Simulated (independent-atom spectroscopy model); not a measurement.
Calculated: angle-resolved photoelectron peak ratio of a uniform film on a substrate, with effective attenuation lengths from TPP-2M inelastic mean free paths (nominal band gaps) corrected for elastic scattering by the single-scattering albedo, Dirac-Hartree-Slater cross sections, magic-angle geometry in the dipole approximation. Angles are from the surface normal. Film Al (2.58 g/cm³) on InP (4.81 g/cm³), photon energy 1253.6 eV, peaks Al 2s (film) and In 3d5/2 (substrate).

Attenuation lengths: 2.39 nm for the film peak in the film, 1.79 nm for the substrate peak in the film and 1.61 nm in the substrate.

**Question.** The model is R = R∞·[1 − exp(−d/(L_f cos θ))]/exp(−d/(L_s cos θ)), with L_f and L_s the lengths of the film and substrate peaks in the film, and R∞ = 0.2276 the ratio of the two bulk signals. How thick is the film?

| emission angle (°) | film/substrate ratio |
| --- | --- |
| 0 | 0.271 |
| 10 | 0.278 |
| 20 | 0.300 |
| 30 | 0.343 |
| 40 | 0.425 |
| 45 | 0.492 |
| 50 | 0.590 |
| 55 | 0.743 |

**Answer.** d = 1.6 nm. At normal emission 1 − exp(−d/L_f) = 0.488 and exp(−d/L_s) = 0.410, which gives R ≈ 0.271.
